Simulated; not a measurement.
Hf2SiB2:
Space group P-6m2 (No. 187); a = b = 3.1288 Å, c = 7.6273 Å, α = β = 90.00°, γ = 120.00°

```tsv
atom	site	symmetry	x	y	z
Hf	2h	3m.	0.3333	0.6667	0.2790
Si	1a	-6m2	0.0000	0.0000	0.0000
B	1b	-6m2	0.0000	0.0000	0.5000
B	1f	-6m2	0.6667	0.3333	0.5000
```

This is the PBEsol-relaxed structure.

**Question.** All from plane-wave PAW PBEsol, unless another level is named. Give the bulk modulus (Birch–Murnaghan fit).

**Answer.** 190 GPa.

**Question.** What about the highest zone-centre frequency?

**Answer.** 829 cm^-1.

The start of the workflow was typed in or built on a structure type; neither database checked (COD, Materials Project) lists it. Its standing as an ambient phase is unchecked. Symmetry was held in the PBEsol relaxation; whether a distortion lowers the energy is not shown. The run is not spin-polarised. As this level gives no gap, phonon frequencies hold no LO–TO term and depend on the k-mesh and smearing (Fermi–Dirac, 0.1 eV here). Scalar-relativistic: spin–orbit coupling is off unless named, which matters more the heavier the elements.

Potentials: the earlier of the program's two PAW sets. The files were generated under PBE; for other functionals the program regenerates the frozen cores, and for LDA and PBEsol the local potential too.
